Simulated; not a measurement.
This input for AcTe in the antiNiAs structure was spoiled on purpose:

```yaml
crystal:
  lattice:
    - [4.538063859487, -2.886748138707e-11, 0.0]
    - [-2.269031929718, 3.930078586326, 0.0]
    - [0.0, 0.0, 8.0858924202]
  atoms:
    - { symbol: Xx, position: [0.3333333333333, 0.6666666666667, 0.25] }
    - { symbol: Ac, position: [0.6666666666667, 0.3333333333333, 0.75] }
    - { symbol: Te, position: [0.0, 0.0, 0.0] }
    - { symbol: Te, position: [0.0, 0.0, 0.5] }
basis:
  ecutwfc: 600
  ecutrho_ratio: 5
kpoints:
  mp_grid: { grid: [8, 8, 4] }
hamiltonian:
  xc: pbesol
scf:
  occupations: { method: gaussian, width: 0.05 }
  max_iter: 80
output:
  forces: true
  stress: true
```

Launched as:
```sh
dft run input.yaml --threads 4 --pin off --max-ram 4096MiB --backend cpu --events-out ev --progress --plain --runs-dir out
```

**Question.** What is wrong with it?

**Answer.** An unknown element. Against the sound input: crystal.atoms[0].symbol: "Ac" → "Xx" (the cap on iterations is only a precaution).

What the program printed:

```
Error: YAML parse error: error: line 7 column 17: `Xx` is not an element symbol (H … Og, case-exact)
```

The input was refused before any iteration. It ran for 0.01 s on 4 threads of Arm Neoverse V1, with other jobs on the host, peak memory 0.07 GiB. The run before the change (PBEsol, 600 eV, 8×8×4 mesh) gave:

| run | P (GPa) | gap on the mesh (eV) | cell moment (μB) | largest force component (eV/Å) |
| --- | --- | --- | --- | --- |
| sound | 0.1 | metal | – | 0.000 |

This is a trial structure made by placing the elements on a prototype's sites, so it needn't be the stable form.
